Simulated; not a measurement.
## Two-dimensional Fe3GeTe2, first-principles data

Fe3GeTe2:
```yaml
crystal:
  lattice:
    - [4.05309, 0.00000, 0.00000]
    - [-2.02655, 3.51008, 0.00000]
    - [0.00000, 0.00000, 37.00000]
  atoms:
    - { symbol: Fe, position: [0.00000, 0.00000, 0.53334] }
    - { symbol: Fe, position: [0.00000, 0.00000, 0.46666] }
    - { symbol: Fe, position: [0.33333, 0.66667, 0.50000] }
    - { symbol: Ge, position: [0.66667, 0.33333, 0.50000] }
    - { symbol: Te, position: [0.33333, 0.66667, 0.56964] }
    - { symbol: Te, position: [0.33333, 0.66667, 0.43036] }
```
The run is spin-polarised; directions of the spins, atom by atom: ↑ ↑ ↑ 0 0 0.
Free-standing layer in the xy plane with vacuum along z and no interaction between images.

Method: plane-wave PAW PBE. Lattice and atoms are relaxed at this level; other levels are named.

### Structure

```
Item                                         Value
-------------------------------------  -----------
In-plane lattice                       a = 4.053 Å
Distance between the outermost nuclei       5.15 Å
```

### Electronic structure

```
Quantity                 Value
--------------------  --------
Electronic character  metallic
Work function          4.16 eV
```

### Magnetism

```
Property                   Value
--------------  ----------------
Magnetic order     ferromagnetic
Net moment      1.06 μB per atom
```

Space group P-6m2 (Fe3GeTe2-type). The layer was typed in or built on a layer type; whether it exists free-standing was not checked. Symmetry was held in the PBE relaxation; its stability against distortions is not shown here. Magnetic state: ferromagnetic, chosen from 2 collinear starts compared on coarse meshes (ties went to the first, and starts can fall back to one state), not a proven ground state. No Hubbard U is applied. Scalar-relativistic: spin–orbit coupling is off unless named, which matters more the heavier the elements.

Potentials: the later of the program's two PAW sets.
